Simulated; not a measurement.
An input:

Input:
```yaml
crystal:
  lattice:
    - [6.3972396186, 2.4465310769, 0.0]
    - [-6.3972396186, 2.4465310769, 0.0]
    - [-1.4019514776, 0.0, 5.3992870917]
  atoms:
    - { symbol: Nb, position: [0.1019832938, 0.3825644499, 0.2490206219] }
    - { symbol: Nb, position: [0.8980167062, 0.6174355501, 0.7509793781] }
    - { symbol: Nb, position: [0.3825644499, 0.1019832938, 0.2509793781] }
    - { symbol: Nb, position: [0.6174355501, 0.8980167062, 0.7490206219] }
    - { symbol: O, position: [0.1354783783, 0.7245439365, 0.1279969475] }
    - { symbol: O, position: [0.8645216217, 0.2754560635, 0.8720030525] }
    - { symbol: O, position: [0.7245439365, 0.1354783783, 0.3720030525] }
    - { symbol: O, position: [0.2754560635, 0.8645216217, 0.6279969475] }
    - { symbol: O, position: [0.8942795273, 0.8942795273, 0.75] }
    - { symbol: O, position: [0.1057204727, 0.1057204727, 0.25] }
    - { symbol: O, position: [0.5551835394, 0.3354156974, 0.9732988749] }
    - { symbol: O, position: [0.4448164606, 0.6645843026, 0.0267011251] }
    - { symbol: O, position: [0.3354156974, 0.5551835394, 0.5267011251] }
    - { symbol: O, position: [0.6645843026, 0.4448164606, 0.4732988749] }
kpoints:
  mp_grid: { grid: [6, 6, 5] }
  band_path:
    path:
      - [[0.0, 0.0, 0.0], [0.2890293985, 0.2890293985, 0.0]]  # Γ-C
      - [[-0.2890293985, 0.7109706015, 0.0], [-0.5, 0.5, 0.0], [0.0, 0.0, 0.0], [-0.5, 0.5, 0.5], [-0.2665316529, 0.7334683471, 0.5]]  # C_2-Y_2-Γ-M_2-D
      - [[0.2665316529, 0.2665316529, 0.5], [0.0, 0.0, 0.5], [0.0, 0.0, 0.0]]  # D_2-A-Γ
      - [[0.0, 0.5, 0.5], [0.0, 0.0, 0.0], [0.0, 0.5, 0.0]]  # L_2-Γ-V_2
      - [VBM, CBM]
    npoints: 7
hamiltonian:
  xc: r2scan
  pseudopotentials: { kind: paw }
scf:
  n_extra_bands: 28
  convergence: { dr2_threshold: 0.0000000001 }
  occupations: { method: fixed }
checkpoint: { write: static.run }
output:
  forces: true
  stress: true
  eigenvalues: true
  cutoff_correction: 700 eV
  dos:
    e_range: [-15.0, 12.0]
    de: 0.05
    nscf_kmesh: { grid: [9, 9, 8] }
    projected: { site_lists: { cell: [Nb, O] } }
```

Q: How many symmetry operations and irreducible k-points will the run report?

A: 4 operations, 55 of 180 k-points.

Q: With a cutoff of 500 eV, how many plane waves at Γ?

A: 4305.

It took roughly 14 core-minutes on shared server cores.

Space group C2/c. The workflow started from a Materials Project entry (that database holds measured and hypothetical structures alike); the Crystallography Open Database files this formula in space group No. 15, but the cells were not matched. Whether it is the stable phase at ambient conditions was not checked. Symmetry was held in the r²SCAN relaxation; whether a distortion lowers the energy is not shown. The run is not spin-polarised.

Potentials: the later of the program's two PAW sets.

The program is a plane-wave DFT code.
